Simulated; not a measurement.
A starting guess for MoIr:

```xyz
2
Lattice="2.7315 0.0000 0.0000 0.0000 2.7315 0.0000 0.0000 0.0000 3.7856" Properties=species:S:1:pos:R:3 pbc="T T T"
Ir     0.0000     0.0000     0.0000
Mo     1.3657     1.3657     1.8928
```

Q: What pressure does PBEsol (plane waves, PAW) find here?

A: 10.8 GPa.

Q: Cell and atoms are relaxed under the start's symmetry. What changes?

A: The volume grows by 2.9 % and the energy changes by -20 meV/atom; space group P4/mmm. Structure at the end of this first relaxation, on a coarse k-mesh:
```xyz
2
Lattice="2.7360 0.0000 0.0000 0.0000 2.7360 0.0000 0.0000 0.0000 3.8843" Properties=species:S:1:pos:R:3 pbc="T T T"
Ir     0.0000     0.0000     0.0000
Mo     1.3680     1.3680     1.9421
```

The start of the workflow was typed in or built on a structure type; neither database checked (COD, Materials Project) lists it. COD files the formula under space group No. 51. Whether it is the stable phase at ambient conditions was not checked. The PBEsol relaxation kept the symmetry of its start; whether a distortion lowers the energy is not shown. The run is not spin-polarised. Scalar-relativistic: spin–orbit coupling is off unless named, which matters more the heavier the elements.

Potentials: the earlier of the program's two PAW sets. The files were generated under PBE; for other functionals the program regenerates the frozen cores, and for LDA and PBEsol the local potential too.
